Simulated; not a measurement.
Here is the system:

BaF2:
```
CELL_PARAMETERS angstrom
      0.00000     3.12321     3.12321
      3.12321     0.00000     3.12321
      3.12321     3.12321     0.00000
ATOMIC_POSITIONS crystal
  Ba 0.00000 0.00000 0.00000
  F  0.25000 0.25000 0.25000
  F  0.75000 0.75000 0.75000
```

This is the PBE-relaxed structure.

All from plane-wave PAW PBE, unless another level is named. Estimate the Bader charges.

Ba +1.69, F -0.84 e.

Space group Fm-3m (fluorite). The PBE relaxation kept the symmetry of its start. Scalar-relativistic: spin–orbit coupling is off unless named, which matters more the heavier the elements.

Potentials: the later of the program's two PAW sets.
